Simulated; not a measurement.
Polymorphs of Fe₃Si, each relaxed with plane-wave PAW r²SCAN:

A: Fm-3m
a = 5.6199 Å, b = 5.6199 Å, c = 5.6199 Å, α = 90.00°, β = 90.00°, γ = 90.00°

| atom | site | symmetry | x | y | z |
|---|---|---|---|---|---|
| Fe | 8c | -43m | 0.2500 | 0.2500 | 0.2500 |
| Fe | 4b | m-3m | 0.5000 | 0.5000 | 0.5000 |
| Si | 4a | m-3m | 0.0000 | 0.0000 | 0.0000 |

B: P4/mmm
a = b = 2.9775 Å, c = 5.1742 Å, α = β = γ = 90.00°

```json
[
 {"atom": "Fe", "site": "2h", "symmetry": "4mm", "x": "0.5000", "y": "0.5000", "z": "0.2381"},
 {"atom": "Fe", "site": "1b", "symmetry": "4/mmm", "x": "0.0000", "y": "0.0000", "z": "0.5000"},
 {"atom": "Si", "site": "1a", "symmetry": "4/mmm", "x": "0.0000", "y": "0.0000", "z": "0.0000"}
]
```

Order them by energy per atom at 0 K (lowest first) at the level r²SCAN.

A (+0 meV/atom), B (+63 meV/atom)

Spin orders computed, not proven ground states: A ferromagnetic; B ferromagnetic. Standing as an ambient phase not checked: A; B. All cells were relaxed under the symmetry of their starts (and spin orders); stability against distortions was not tested throughout.

Energies hold the estimated change up to a 700 eV cutoff; steps of a few meV lie near the error of the meshes.

Potentials: the later of the program's two PAW sets.
